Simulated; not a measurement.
CeRh₃:
Space group Pm-3m (No. 221); a = b = c = 4.031 Å, α = β = γ = 90.00°

```tsv
atom	site	symmetry	x	y	z
Ce	1a	m-3m	0.0000	0.0000	0.0000
Rh	3c	4/mm.m	0.0000	0.5000	0.5000
```

Relaxed with r²SCAN.

Q: Which orbitals make up the states near the Fermi level in plane-wave PAW r²SCAN?

A: Within 0.5 eV of the Fermi level: Rh 4d 67 %, Ce 4f 11 %, Ce 5d 10 %, Ce 6s 6 %. Projections are on Löwdin-orthogonalised atomic valence shells; empty p or d shells of many metals are not among them.

Q: Tabulate the density of states.

A: States/eV per cell of 4 atoms, in 0.25 eV bins, energy from the Fermi level.

```csv
E (eV),total,Rh 4d,Ce 4f,Ce 5d
-6.25,0.00,0.00,0.00,0.00
-6.00,0.07,0.01,0.00,0.00
-5.75,0.16,0.03,0.00,0.00
-5.50,0.30,0.10,0.00,0.02
-5.25,0.75,0.37,0.00,0.12
-5.00,1.69,0.98,0.01,0.34
-4.75,3.25,2.10,0.02,0.58
-4.50,5.58,3.87,0.04,0.85
-4.25,7.42,5.44,0.07,1.06
-4.00,6.88,5.30,0.10,0.91
-3.75,5.94,4.72,0.11,0.57
-3.50,7.29,5.79,0.14,0.58
-3.25,7.37,5.98,0.15,0.66
-3.00,6.23,5.21,0.12,0.47
-2.75,3.38,2.81,0.05,0.26
-2.50,4.24,3.57,0.06,0.33
-2.25,6.01,5.10,0.12,0.42
-2.00,11.25,9.80,0.32,0.70
-1.75,13.58,11.49,0.75,0.72
-1.50,9.14,7.17,0.61,0.60
-1.25,7.38,5.88,0.48,0.38
-1.00,4.60,3.87,0.29,0.16
-0.75,3.67,3.12,0.20,0.12
-0.50,3.19,2.51,0.18,0.20
-0.25,3.19,2.01,0.27,0.41
0.00,3.21,1.99,0.33,0.41
0.25,4.49,3.17,0.50,0.39
0.50,3.42,2.06,0.78,0.26
0.75,2.86,0.66,1.92,0.11
1.00,18.35,1.31,16.84,0.13
```

The workflow started from a Materials Project entry (that database holds measured and hypothetical structures alike); the Crystallography Open Database files this formula in space group No. 221, but the cells were not matched. Its standing as an ambient phase is unchecked. The cell was relaxed with r²SCAN under the symmetry of its start; its stability against distortions is not shown here. The run is not spin-polarised. The 4f shell is in the valence. No Hubbard U is applied. Spin–orbit coupling is left out wherever it is not named.

Potentials: the later of the program's two PAW sets.
